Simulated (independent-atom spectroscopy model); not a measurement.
**La₂CdAu₂: electron-excited X-ray lines**

Material: La₂CdAu₂, density 9.787 g/cm³ (from a DFT-relaxed cell). Calculated thin-foil intensities (RBEB ionisation, xraylib yields and rates) for an ideal detector. Only a fixed set of main lines is modelled (Kα, Kβ; from Sc Lℓ, Lη, Lα, Lβ1-4,6,15, Lγ1-3; from Gd Mα and Mβ, which are rough), and Siegbahn partners within 80 eV are merged at their weighted mean. Lines under 0.5 % are left out.

Input settings:

```yaml
task: "edx"
elements: ["La", "Cd", "Au"]
counts: [2, 1, 2]
density: 9.787   # g/cm^3
beam_energy: 60.0   # keV
range_end: 20   # keV
```

Conditions: 60 keV beam, spectrum up to 20 keV.

Peaks as energy (keV) (assignment, relative intensity): 2.121 (Au Mα1,2, 100.0), 2.203 (Au Mβ, 53.4), 2.767 (Cd Lℓ, 1.2), 3.133 (Cd Lα1,2, 31.6), 3.317 (Cd Lβ1, 12.2), 3.389 (Cd Lβ3,4, 3.1), 3.528 (Cd Lβ2,15, 3.2), 3.718 (Cd Lγ1, 1.3), 3.951 (Cd Lγ2,3, 0.57), 4.121 (La Lℓ, 2.1), 4.529 (La Lη, 0.65), 4.649 (La Lα1,2, 53.6), 5.042 (La Lβ1, 23.4), 5.062 (La Lβ4, 3.6), 5.143 (La Lβ3, 5.5), 5.384 (La Lβ2,15, 8.8), 5.792 (La Lγ1, 3.9), 6.069 (La Lγ2,3, 2.1), 8.494 (Au Lℓ, 2.4), 9.628 (Au Lα2, 4.8), 9.713 (Au Lα1, 42.5), 11.160 (Au Lβ6, 0.58), 11.205 (Au Lβ4, 2.0), 11.443 (Au Lβ1, 16.0), 11.583 (Au Lβ2,15, 8.8), 11.610 (Au Lβ3, 2.3), 13.382 (Au Lγ1, 3.2), 13.709 (Au Lγ2, 0.51), 13.807 (Au Lγ3, 0.64).

**Question.** How do the shares of the listed intensity compare with the atomic fractions?

**Answer.** Au: 60.2 % of the intensity, 40.0 % of the atoms; La: 26.3 % of the intensity, 40.0 % of the atoms; Cd: 13.5 % of the intensity, 20.0 % of the atoms. Ionisation cross sections and fluorescence yields differ from line to line.
